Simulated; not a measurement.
According to DFT-PBEsol with PAW potentials, ScNiN2 in the trigonal phase (R-3m; Sc on 3b, Ni on 3a, N on 6c) relaxes to a = 3.283 Å, c = 16.560 Å. Sc has 6 nearest neighbours from 2.17 Å (octahedral); Ni has 2 nearest neighbours from 1.71 Å (linear). Against the elements it lies at -0.30 eV/atom, with no fitted shifts.

Electronic character: metallic (no gap). The magnetic state found is antiferromagnetic.

The start of the workflow was typed in or built on a structure type; neither database checked (COD, Materials Project) lists it. Its standing as an ambient phase is unchecked. The PBEsol relaxation kept the symmetry of its start, as lowered by the spin order; whether a distortion lowers the energy is not shown. Spin order of the final state: antiferromagnetic, chosen from 4 collinear starts compared on coarse meshes (ties went to the first, and starts can fall back to one state), not a proven ground state. No Hubbard U is applied. The references are the lowest solids computed at this level, not always the standard phases (solids in place of the gases).

Potentials: the later of the program's two PAW sets.
